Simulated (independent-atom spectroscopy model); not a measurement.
Neutron scattering length density of H₃ClO

Material: H₃ClO, density 1.312 g/cm³ (from a DFT-relaxed cell). Calculated from tabulated bound coherent scattering lengths (real part) and cross sections, with absorption scaled as 1/v; nuclear scattering only.

Wavelength 2.5 Å, hydrogen as deuterium at the same cell volume (the density given is that of the natural compound).

| Item | Value |
| --- | --- |
| Scattering length density | 5.13 × 10⁻⁶ Å⁻² |
| Critical q | 0.0161 Å⁻¹ |
| Absorption coefficient | 0.675 cm⁻¹ |
| Incoherent coefficient | 0.166 cm⁻¹ |
| N × coherent cross section (no crystal structure) | 0.472 cm⁻¹ |
| 1/e length, absorption and incoherent | 11.9 mm |
| X-ray scattering length density at Cu Kα (rₑNΣf₁, Henke) | 11.6 × 10⁻⁶ Å⁻² |
